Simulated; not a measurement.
```cif
data_In4P4
_chemical_formula_sum 'In4 P4'
_space_group_name_H-M_alt 'P42/mnm'
_space_group_IT_number 136
_space_group_name_Hall '-P 4n 2n'
_cell_length_a 7.27578
_cell_length_b 7.27578
_cell_length_c 4.21601
_cell_angle_alpha 90.000
_cell_angle_beta 90.000
_cell_angle_gamma 90.000
loop_
_atom_site_label
_atom_site_type_symbol
_atom_site_symmetry_multiplicity
_atom_site_Wyckoff_symbol
_atom_site_fract_x
_atom_site_fract_y
_atom_site_fract_z
_atom_site_occupancy
In1 In 4 g 0.17813 0.17813 0.50000 1
P1 P 4 f 0.31950 0.31950 0.00000 1
```

Problem. What layers does a cut along (101) meet, and what is the surface unit cell?

Solution. Surface mesh 7.276 Å × 8.409 Å, angle 90.0°, area 61.18 Å². The stacking repeats (up to a lateral shift) every 3.648 Å. Layers (atoms within 0.1 Å grouped), per mesh:

| layer | height (Å) | atoms | gap to next (Å) |
|---|---|---|---|
| 1 | 0.00 | P2 In2 | 1.31 |
| 2 | 1.31 | In2 P2 | 2.34 |

The structure was relaxed: PBE, not spin-polarised, no dispersion term. This is a model phase: the elements were set into a structure type, and it need not exist. By spglib and pymatgen, symprec 0.01 Å.
